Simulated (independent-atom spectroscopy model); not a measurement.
# X-ray reflectivity of CeO₂ / Pd / Si

Model calculation of the specular X-ray reflectivity by Parratt recursion with Névot-Croce roughness and Henke factors; no beam divergence or background; θ is the grazing angle of incidence, not 2θ. Photon energy 8047.8 eV; layers from the top.

| layer | density (g/cm³) | thickness (nm) | roughness of its top (nm) |
| --- | --- | --- | --- |
| CeO₂ | 6.98 | 10.3 | 0.77 |
| Pd | 11.02 | 22.3 | 0.2 |
| Si | 2.33 | substrate | 0.8 |

| θ (°) | log₁₀ R |
| --- | --- |
| 0.08 | -0.03 |
| 0.11 | -0.04 |
| 0.14 | -0.05 |
| 0.17 | -0.07 |
| 0.2 | -0.08 |
| 0.23 | -0.10 |
| 0.26 | -0.13 |
| 0.29 | -0.16 |
| 0.32 | -0.21 |
| 0.35 | -0.29 |
| 0.38 | -0.46 |
| 0.41 | -0.90 |
| 0.44 | -1.65 |
| 0.47 | -1.08 |
| 0.5 | -1.35 |
| 0.53 | -1.07 |
| 0.56 | -1.29 |
| 0.59 | -1.97 |
| 0.62 | -1.75 |
| 0.65 | -1.81 |
| 0.68 | -2.55 |
| 0.71 | -3.13 |
| 0.74 | -2.69 |
| 0.77 | -3.69 |
| 0.8 | -2.86 |
| 0.83 | -2.28 |
| 0.86 | -2.28 |
| 0.89 | -2.68 |
| 0.92 | -3.05 |
| 0.95 | -2.65 |
| 0.98 | -2.56 |
| 1.01 | -2.84 |
| 1.04 | -3.67 |
| 1.07 | -4.66 |
| 1.1 | -3.88 |
| 1.13 | -4.15 |
| 1.16 | -3.81 |
| 1.19 | -3.36 |
| 1.22 | -3.30 |
| 1.25 | -3.58 |
| 1.28 | -3.91 |
| 1.31 | -3.58 |
| 1.34 | -3.37 |
| 1.37 | -3.43 |
| 1.4 | -3.76 |
| 1.43 | -4.40 |
| 1.46 | -4.68 |
| 1.49 | -4.44 |
| 1.52 | -4.38 |
| 1.55 | -4.30 |
| 1.58 | -4.23 |
| 1.61 | -4.31 |
| 1.64 | -4.53 |
| 1.67 | -4.48 |
| 1.7 | -4.22 |
| 1.73 | -4.10 |
| 1.76 | -4.16 |
| 1.79 | -4.37 |
| 1.82 | -4.66 |
| 1.85 | -4.78 |

The reflectivity stays below one half from 0.38° on. Away from its ends the grid shows 11 minima deeper than 0.02 in log₁₀ R, and log₁₀ R is -4.8 at 1.85°.
